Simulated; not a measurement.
A run. Input:

Input:
```yaml
crystal:
  lattice:
    - [2.8570342481, 0.0, 0.0]
    - [0.0, 3.9212070558, 0.0]
    - [-1.3752027483, 0.0, 4.5922634594]
  atoms:
    - { symbol: Ti, position: [0.6396029851, 0.75, 0.7858275897] }
    - { symbol: Ti, position: [0.3603970149, 0.25, 0.2141724103] }
    - { symbol: Ni, position: [0.9172562499, 0.75, 0.3294677794] }
    - { symbol: Ni, position: [0.0827437501, 0.25, 0.6705322206] }
kpoints:
  mp_grid: { grid: [15, 11, 9] }
basis: { xc_grid: 2 }
hamiltonian:
  xc: lda
  pseudopotentials: { kind: paw }
scf:
  occupations: { method: gaussian, width: 0.1 }
relax:
  f_tol: 0.002
  max_steps: 60
  cell: { stress_tol: 0.015 }
output: { eigenvalues: true }
```

Output (shortened):

```
Pseudopotential: Ti, paw, valence charge 12
Pseudopotential: Ni, paw, valence charge 18
Functional definition: SPW92
Crystal: 4 atoms, lattice volume = 51.447 Å³
Basis set: ecut = 420 eV, 1015 PW (Γ), exchange–correlation on 40×54×72 points (8 copies of the dense FFT grid, shifted against one another)
Bands: 36, of which v1, the nominal top of the filled ones, is band 30 counted from 1 (29 counted from 0)
Symmetry: 4 space group operations
Space group: P21/m (ITA 11), of the structure as read, at distance tolerance 3.7e-5 Å
k-points: 408 of 1485
SCF 1 converged in 7 iterations: F = -16449.113802 eV  dr2 = 7.62e-8
relax step   1: F+E_penalty+E_count = -16449.11380194 eV  Δ(F+E_penalty+E_count) = +0.000e0 eV  max|allowed force component| = 5.952e-3 eV/Å  Δτ_max = 0.0000 Å  P = -0.015 GPa  Ω = 51.447 Å³  (7 SCF iters, dr2 threshold 1.00e-7 eV, accepted)
Crystal: 4 atoms, lattice volume = 51.432 Å³
SCF 2 converged in 6 iterations: F = -16449.113922 eV  dr2 = 4.52e-10
relax step   2: F+E_penalty+E_count = -16449.11392219 eV  Δ(F+E_penalty+E_count) = -1.203e-4 eV  max|allowed force component| = 3.610e-3 eV/Å  Δτ_max = 0.0015 Å  P = +0.007 GPa  Ω = 51.432 Å³  energy of the carried Pulay correction = +9.168e-6 eV  (6 SCF …
Crystal: 4 atoms, lattice volume = 51.432 Å³
Basis set: ecut = 420 eV, 1019 PW (Γ), exchange–correlation on 40×54×72 points (8 copies of the dense FFT grid, shifted against one another)
SCF 3 converged in 6 iterations: F = -16449.114021 eV  dr2 = 8.04e-10
relax step   3: F+E_penalty+E_count = -16449.11402082 eV  Δ(F+E_penalty+E_count) = -9.862e-5 eV  max|allowed force component| = 9.240e-3 eV/Å  Δτ_max = 0.0037 Å  P = -0.045 GPa  Ω = 51.432 Å³  energy of the carried Pulay correction = +8.983e-6 eV  (6 SCF …
Crystal: 4 atoms, lattice volume = 51.408 Å³
SCF 4 converged in 6 iterations: F = -16449.114050 eV  dr2 = 1.92e-9
relax step   4: F+E_penalty+E_count = -16449.11405015 eV  Δ(F+E_penalty+E_count) = -2.934e-5 eV  max|allowed force component| = 1.032e-2 eV/Å  Δτ_max = 0.0022 Å  P = +0.014 GPa  Ω = 51.408 Å³  energy of the carried Pulay correction = +2.366e-5 eV  (6 SCF …
Crystal: 4 atoms, lattice volume = 51.420 Å³
SCF 5 converged in 6 iterations: F = -16449.114078 eV  dr2 = 8.77e-10
relax step   5: F+E_penalty+E_count = -16449.11407811 eV  Δ(F+E_penalty+E_count) = -2.796e-5 eV  max|allowed force component| = 1.434e-4 eV/Å  Δτ_max = 0.0022 Å  P = +0.005 GPa  Ω = 51.420 Å³  energy of the carried Pulay correction = +1.641e-5 eV  (6 SCF …
Crystal: 4 atoms, lattice volume = 51.420 Å³
SCF 6 converged in 10 iterations: F = -16449.114080 eV  dr2 = 1.65e-17
relax step   6: F+E_penalty+E_count = -16449.11408040 eV  Δ(F+E_penalty+E_count) = -2.290e-6 eV  max|allowed force component| = 1.351e-4 eV/Å  Δτ_max = 0.0000 Å  P = +0.005 GPa  Ω = 51.420 Å³  stress off target by 1.93e-2 GPa  SCF on the basis re-selected at …
Crystal: 4 atoms, lattice volume = 51.421 Å³
SCF 7 converged in 6 iterations: F = -16449.114081 eV  dr2 = 1.34e-11
relax step   7: F+E_penalty+E_count = -16449.11408094 eV  Δ(F+E_penalty+E_count) = -5.364e-7 eV  max|allowed force component| = 7.716e-5 eV/Å  Δτ_max = 0.0006 Å  P = -0.001 GPa  Ω = 51.421 Å³  energy of the carried Pulay correction = -9.803e-7 eV  (6 SCF …
Crystal: 4 atoms, lattice volume = 51.421 Å³
SCF 8 converged in 8 iterations: F = -16449.114082 eV  dr2 = 3.31e-17
relax step   8: F+E_penalty+E_count = -16449.11408182 eV  Δ(F+E_penalty+E_count) = -8.866e-7 eV  max|allowed force component| = 7.538e-5 eV/Å  Δτ_max = 0.0000 Å  P = -0.001 GPa  Ω = 51.421 Å³  stress off target by 2.49e-3 GPa  SCF on the basis re-selected at …
SCF converged after 8 iterations
Stability not checked: this state was not tested for a lower state beside it, because too few of the mixer's solves of this state at the end of the SCF gave a …
Free energy (F): -16449.114082 eV
Harris-Foulkes:  -16449.114082 eV  (|F-HF|=3.64e-12)
Internal energy: -16449.103416 eV  (E = F + TS)
E sigma→0 (E₀):  -16449.108749 eV
Entropy (-TS):   -0.010666 eV (-2.666 meV/atom)
Fermi energy:    16.768677 eV
--- Per-component energies (eV) ---
  E_band       = -866.781981
  E_kinetic    = 1119.509282
  E_local      = -9285.860304  (includes V_loc(G=0)·N_el)
  E_nonlocal   = 1291.778769
  E_hartree    = 3930.455184
  E_xc         = -367.161674
  E_vxc        = -468.395575  (∫ρ·V_xc dr)
  E_paw        = -5118.606689  (= ΣΔE_a)
  E_vpaw       = -1384.725615  (= ΣTr[D̂ρ^β])
  E_aug_tail   = 0.001094  (compensation charges beyond the density's cutoff)
  E_ewald      = -8020.739220
  E_core_change = 1.520142  (= ΣΔE_core)
  E_smearing   = -0.010666  (= −TS)
  E_closure    =  0.000000  (closes the sum)
  Σ components = -16449.114082   (vs F -16449.114082, Δ=0.00e0)
--- Forces (eV/Å), atoms counted from 1 ---
  atom   1  Ti    -0.00007538     0.00000000    -0.00006586
  atom   2  Ti     0.00007538     0.00000000     0.00006586
  atom   3  Ni    -0.00000709     0.00000000    -0.00001072
  atom   4  Ni     0.00000709     0.00000000     0.00001072
  max |Σ_I F_I| component: 0.0 eV/Å
--- Stress (GPa, compression-positive) ---
       -0.000852       0.000000      -0.002147
        0.000000      -0.001803       0.000000
       -0.002147       0.000000       0.000329
  P = ⅓ Tr σ = -0.0008 GPa (-0.008 kbar)
--- Band table (eV; the first three rows and the last of 408) ---
  k-point 0: bands = ["-86.1701", "-86.1596", "-47.0708", "-47.0082", "-47.0082", "-46.9717", "-46.9221", "-46.9122", "-39.5753", "-39.5278", "-16.2333", "-16.1944", "-16.0716", "-15.9883", "-15.9483", "-15.9069", "8.8676", "12.3485", "12.7460", "12.7585", …
  k-point 1: bands = ["-86.1701", "-86.1596", "-47.0707", "-47.0082", "-47.0082", "-46.9719", "-46.9221", "-46.9121", "-39.5740", "-39.5286", "-16.2301", "-16.1897", "-16.0750", "-15.9954", "-15.9492", "-15.9059", "8.9677", "12.3862", "12.6694", "12.7926", …
  k-point 2: bands = ["-86.1701", "-86.1596", "-47.0707", "-47.0082", "-47.0081", "-46.9724", "-46.9222", "-46.9121", "-39.5706", "-39.5311", "-16.2211", "-16.1759", "-16.0843", "-16.0151", "-15.9512", "-15.9035", "9.2591", "12.3070", "12.5585", "12.8710", …
  k-point 407: bands = ["-86.1639", "-86.1624", "-47.0539", "-47.0475", "-46.9757", "-46.9730", "-46.9437", "-46.9419", "-39.4968", "-39.4952", "-16.3822", "-16.3796", "-16.1142", "-16.1104", "-16.0393", "-16.0302", "12.3053", "12.4872", "13.0260", "13.0745", …
--- Relaxed structure (6 steps of the walk, 6 accepted, 2 SCFs on fresh bases) ---
  F+E_penalty+E_count = -16449.11408182 eV   max|allowed force component| = 7.538e-5 eV/Å   (the final SCF, on the basis selected at the relaxed cell)
  cell:  # Å, volume = 51.4212 Å³
    - [2.8494343748936077, 0.0, -0.013943380373766686]
    - [0.0, 3.922705849376959, 0.0]
    - [-1.393956569576883, 0.0, 4.607246814307791]
  atoms:
    - { symbol: Ti, position: [0.6425100809987642, 0.75, 0.785983464776755] }
    - { symbol: Ti, position: [0.3574899190012358, 0.25, 0.21401653522324499] }
    - { symbol: Ni, position: [0.9151264410070393, 0.75, 0.32948755875585994] }
    - { symbol: Ni, position: [0.08487355899296073, 0.25, 0.67051244124414] }
```

Cost: around 7 core-minutes (rough) on shared cores.

Space group P2_1/m. The first step of the workflow began from a Materials Project structure, measured or hypothetical; the Crystallography Open Database files this formula in space group No. 11, but the cells were not matched. Its standing as an ambient phase is unchecked. The cell was relaxed with LDA under the symmetry of its start; whether a distortion lowers the energy is not shown. No spin polarisation was allowed.

Potentials: the later of the program's two PAW sets.

The program is a plane-wave DFT code.
